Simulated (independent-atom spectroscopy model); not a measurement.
## Angle-resolved photoemission from 1.2 nm AlAs on GaAs

Calculated: angle-resolved photoelectron peak ratio of a uniform film on a substrate, with effective attenuation lengths from TPP-2M inelastic mean free paths (nominal band gaps) corrected for elastic scattering by the single-scattering albedo, Dirac-Hartree-Slater cross sections, magic-angle geometry in the dipole approximation. Angles are from the surface normal. Film AlAs (3.75 g/cm³) on GaAs (5.32 g/cm³), photon energy 1486.7 eV, peaks Al 2s (film) and Ga 2p3/2 (substrate).

Attenuation lengths: 2.60 nm for the film peak in the film, 0.897 nm for the substrate peak in the film and 0.826 nm in the substrate.

The ratio is R = R∞·[1 − exp(−d/(L_f cos θ))]/exp(−d/(L_s cos θ)), with L_f and L_s the first two lengths and R∞ = 0.1115 the ratio of the bulk signals, which holds the third.

```
emission angle (°)  film/substrate ratio
                 0                 0.157
                10                 0.162
                20                 0.180
                30                 0.216
                40                 0.289
                45                 0.355
                50                 0.458
                55                 0.635
```
